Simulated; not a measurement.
Nb$_{2}$O$_{5}$:
```xyz
14
Lattice="6.3934 2.4432 0.0000 -6.3934 2.4432 0.0000 -1.3761 0.0000 5.3784" Properties=species:S:1:pos:R:3 pbc="T T T"
Nb    -2.1360     1.1798     1.3196
Nb     0.7598     3.7067     4.0588
Nb     1.4479     1.1798     1.3696
Nb    -2.8241     3.7067     4.0089
O     -3.9403     2.0993     0.6885
O      2.5642     2.7871     4.6899
O      3.2522     2.0993     2.0007
O     -4.6284     2.7871     3.3777
O     -1.0321     4.3695     4.0338
O     -0.3440     0.5169     1.3446
O      0.0717     2.1891     5.2529
O     -1.4478     2.6973     0.1256
O     -2.1359     2.1891     2.8148
O      0.7597     2.6973     2.5636
```

Relaxed with PBEsol. Special points in fractions of this cell's reciprocal vectors: Γ (0.000, 0.000, 0.000); C (0.289, 0.289, 0.000); C2 (-0.289, 0.711, 0.000); Y2 (-0.500, 0.500, 0.000); M2 (-0.500, 0.500, 0.500); D (-0.267, 0.733, 0.500); D2 (0.267, 0.267, 0.500); A (0.000, 0.000, 0.500); L2 (0.000, 0.500, 0.500); V2 (0.000, 0.500, 0.000).

Problem. List the band energies nearest the valence-band maximum at these points for PBEsol (plane waves, PAW).

Solution. In eV from the valence-band maximum; about four levels below and three above (degenerate sets whole), none deeper than 8.9 eV; points with the same levels are listed once.

```json
[
 {"k": "Γ", "below": "-0.72 -0.59 -0.42 0.00", "above": "3.17 3.19 3.70"},
 {"k": "C", "below": "-0.59 -0.56 -0.53 -0.29", "above": "2.76 3.12 3.49"},
 {"k": "Y2", "below": "-0.52 -0.43 -0.26 -0.06", "above": "2.76 2.93 3.17"},
 {"k": "M2", "below": "-0.47 -0.47 -0.28 -0.28", "above": "2.75 2.75 3.89 3.89"},
 {"k": "D", "below": "-0.91 -0.91 -0.49 -0.49", "above": "3.10 3.10 3.74 3.74"},
 {"k": "A", "below": "-0.57 -0.57 -0.29 -0.29", "above": "3.36 3.36 3.69 3.69"},
 {"k": "L2", "below": "-0.93 -0.72 -0.51 -0.51", "above": "3.15 3.27 3.43"},
 {"k": "V2", "below": "-0.54 -0.49 -0.40 -0.31", "above": "2.74 3.29 3.29"}
]
```

Space group C2/c. The first step of the workflow began from a Materials Project structure, measured or hypothetical; the Crystallography Open Database files this formula in space group No. 15, but the cells were not matched. Whether it is the stable phase at ambient conditions was not checked. The cell was relaxed with PBEsol under the symmetry of its start; its stability against distortions is not shown here. The run is not spin-polarised. Spin–orbit coupling is left out wherever it is not named.

Potentials: the later of the program's two PAW sets.
